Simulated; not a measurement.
InSb:
```cif
data_In3Sb3
_chemical_formula_sum 'In3 Sb3'
_space_group_name_H-M_alt 'P3221'
_space_group_IT_number 154
_space_group_name_Hall 'P 32 2"'
_cell_length_a 4.58673
_cell_length_b 4.58673
_cell_length_c 10.03153
_cell_angle_alpha 90.000
_cell_angle_beta 90.000
_cell_angle_gamma 120.000
loop_
_atom_site_label
_atom_site_type_symbol
_atom_site_symmetry_multiplicity
_atom_site_Wyckoff_symbol
_atom_site_fract_x
_atom_site_fract_y
_atom_site_fract_z
_atom_site_occupancy
In1 In 3 a 0.44440 0.44440 0.00000 1
Sb1 Sb 3 b 0.46363 0.46363 0.50000 1
```

Relaxed with PBEsol.

### Question
Which orbitals make up the states near the Fermi level in plane-wave PAW PBEsol?

### Answer
Within 0.5 eV of the Fermi level: Sb 5p 46 %, In 5p 28 %, In 5s 16 %, Sb 5s 7 %. Projections are on Löwdin-orthogonalised atomic valence shells; empty p or d shells of many metals are not among them.

### Question
Tabulate the density of states.

### Answer
States/eV per cell of 6 atoms, in 0.25 eV bins, energy from the Fermi level.

```csv
E (eV),total,Sb 5p,In 5p,In 5s
-7.85,0.00,0.00,0.00,0.00
-7.60,0.00,0.00,0.00,0.00
-7.35,0.00,0.00,0.00,0.00
-7.10,0.00,0.00,0.00,0.00
-6.85,0.00,0.00,0.00,0.00
-6.60,0.06,0.03,0.00,0.03
-6.35,2.69,1.11,0.13,1.37
-6.10,2.39,0.98,0.13,1.19
-5.85,3.60,1.44,0.21,1.70
-5.60,2.33,0.92,0.22,0.96
-5.35,1.18,0.47,0.12,0.45
-5.10,1.52,0.57,0.18,0.62
-4.85,3.73,1.40,0.42,1.54
-4.60,2.87,1.06,0.30,1.15
-4.35,1.26,0.48,0.16,0.44
-4.10,1.26,0.57,0.33,0.24
-3.85,1.49,0.70,0.44,0.23
-3.60,1.74,0.86,0.55,0.20
-3.35,2.12,1.10,0.71,0.17
-3.10,2.60,1.40,0.90,0.17
-2.85,3.29,1.82,1.11,0.20
-2.60,4.32,2.45,1.41,0.27
-2.35,3.60,2.09,1.12,0.24
-2.10,4.44,2.74,1.31,0.23
-1.85,4.09,2.58,1.18,0.18
-1.60,4.76,3.10,1.34,0.17
-1.35,4.86,3.26,1.28,0.16
-1.10,4.82,3.21,1.29,0.17
-0.85,4.32,2.89,1.18,0.13
-0.60,1.72,1.18,0.46,0.04
-0.35,0.71,0.47,0.20,0.02
-0.10,0.25,0.15,0.07,0.02
0.15,0.24,0.07,0.06,0.07
0.40,1.28,0.39,0.35,0.32
0.65,3.67,1.24,1.00,0.88
0.90,2.94,1.04,0.78,0.71
1.15,3.20,1.28,0.86,0.69
1.40,4.14,1.57,1.23,0.83
1.65,3.52,1.45,0.94,0.75
1.90,3.93,1.41,1.35,0.70
2.15,2.91,1.01,1.07,0.45
2.40,3.95,1.05,1.91,0.34
2.65,3.79,0.94,1.94,0.26
2.90,4.11,1.12,1.98,0.29
3.15,4.28,1.07,2.21,0.25
3.40,3.82,0.92,2.04,0.18
3.65,3.82,0.98,1.93,0.19
3.90,3.67,0.87,1.85,0.17
4.15,3.67,0.80,1.85,0.15
4.40,3.58,0.79,1.76,0.13
4.65,3.66,0.78,1.76,0.11
```

Space group P3_221. The start of the workflow was typed in or built on a structure type; neither database checked (COD, Materials Project) lists it. It is not the phase usual at ambient conditions (space group No. 216). Symmetry was held in the PBEsol relaxation; whether a distortion lowers the energy is not shown. A small band overlap can be real or an error of a semilocal functional. Scalar-relativistic: spin–orbit coupling is off unless named, which matters more the heavier the elements.

Potentials: the earlier of the program's two PAW sets. The files were generated under PBE; for other functionals the program regenerates the frozen cores, and for LDA and PBEsol the local potential too.
